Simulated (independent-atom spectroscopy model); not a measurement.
Calculated for a thin film: kinematic factor at the mean atomic weight, Rutherford cross section in the laboratory frame with L'Ecuyer screening, area = atoms × cross section. Energy loss, isotope splitting and nuclear resonances are left out, resolution is ideal, and atoms about as light as the ion give no peak. Conditions: 1.5 MeV ⁴He ions, scattering angle 120°.

Question: Every element of the compound shows at least one peak. Which elements are present, and in what ratio?

```csv
energy (keV),relative intensity
695,10.0
884,13.1
1248,100.0
```

In this model the signal per atom, relative to the largest, is 0.0667 for the peak at 695, 0.131 for the peak at 884, 1.00 for the peak at 1248.

Answer: Na₂Zn₂O₃. Assignments: 695 O, 884 Na, 1248 Zn. Intensity over signal per atom gives O 10.0/0.0667 ≈ 150, Na 13.1/0.131 ≈ 100, Zn 100.0/1.00 ≈ 100, in the ratio 3 : 2 : 2.
